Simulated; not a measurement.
A decomposition energy, worked out: NaIr3Au5

Method: DFT PBE, scalar-relativistic, plane waves, PAW. All cells share a 420 eV cutoff and Γ-centred k meshes spaced at most about 0.3 Å⁻¹ (about 0.25 or finer for metals, 2π included). No spin polarisation.

Energies over the elements count from the elements' standard structures at the same level, with no fitted energy shifts.

All energies are static (0 K, no zero-point motion). These runs have no spin–orbit coupling, which can matter for Au and Ir.

A trial structure of NaIr3Au5 (reached from: Lu3Ga5Co type (P-62m); relaxed: space group P-62m (No. 189), a = 8.089 Å, c = 2.673 Å) has a formation energy of 0.424 eV/atom. At its composition the lowest mixture among the elements and 5 reference phases computed alike (others may be missing) consists of these:

| phase | source | ΔE_f (eV/atom) |
| --- | --- | --- |
| Ir (solid) | element | 0.000 |
| Au (solid) | element | -0.003 |
| NaAu2 (Fd-3m) | COD | -0.374 |

The lowest database cell of Au (-0.003) lies slightly below the reference, hence the non-zero entry.

Question: Write the balanced decomposition and find its energy per atom, per formula unit and per mole of formula units.

Answer: Balancing Na, Ir and Au gives NaIr3Au5 → 3 Ir + 3 Au + NaAu2. The left side holds 9 atoms, and the products take 3/9 (Ir), 3/9 (Au) and 3/9 (NaAu2) of them. The mixture therefore lies at 3/9 × (0.000) + 3/9 × (-0.003) + 3/9 × (-0.374) = -0.126 eV/atom. The reaction energy is -0.126 − (0.424) = -0.550 eV/atom. Times 9 atoms that is -4.950 eV per NaIr3Au5, and times 96.485 it is -478 kJ per mole of NaIr3Au5. Decomposition is downhill, so the trial structure is unstable against this mixture.
